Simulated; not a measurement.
LuSi$_{2}$:
```yaml
crystal:
  lattice:
    - [4.04777, 0.00000, 0.00000]
    - [-2.02389, 3.50547, 0.00000]
    - [0.00000, 0.00000, 3.78781]
  atoms:
    - { symbol: Lu, position: [0.00000, 0.00000, 0.00000] }
    - { symbol: Si, position: [0.33333, 0.66667, 0.50000] }
    - { symbol: Si, position: [0.66667, 0.33333, 0.50000] }
```

Relaxed with r²SCAN. Special points in fractions of this cell's reciprocal vectors: Γ (0.000, 0.000, 0.000); M (0.500, 0.000, 0.000); K (0.333, 0.333, 0.000); A (0.000, 0.000, 0.500); L (0.500, 0.000, 0.500); H (0.333, 0.333, 0.500).

### Question
List the band energies nearest the Fermi level at these points for the unnamed program at the r²SCAN level (PAW).

### Answer
In eV from the Fermi level; about four levels below and three above (degenerate sets whole), none deeper than 8.9 eV; points with the same levels are listed once.

```tsv
k	below	above
Γ	-3.91 -3.91 -2.20 -1.41 -1.15	0.85 0.85 3.18 3.18
M	-5.31 -4.31 -3.11 -2.34	1.25 2.03 3.05
K	-5.34 -5.34 -5.34 -5.34 -5.31 -1.37 -1.37	1.10 1.10 1.38
A	-2.65 -2.65 -1.41 -1.41	0.27 0.71 0.71
L	-5.02 -4.07 -4.02 -0.42	3.12 3.92 4.20
H	-5.32 -5.32 -3.69 -3.69	0.50 2.91 2.91
```

Space group P6/mmm. The workflow started from an entry of the Crystallography Open Database (COD), whose measured cell has a = 3.75 Å and c = 4.05 Å. The relaxed cell is far from it, much wider in the plane and shorter along c, so these levels belong to an idealised LuSi$_{2}$ with every silicon site filled, not to the measured crystal. Whether it is the stable phase at ambient conditions was not checked. The cell was relaxed with r²SCAN under the symmetry of its start; its stability against distortions is not shown here. Scalar-relativistic: spin–orbit coupling is off unless named, which matters more the heavier the elements.

Potentials: the later of the program's two PAW sets.
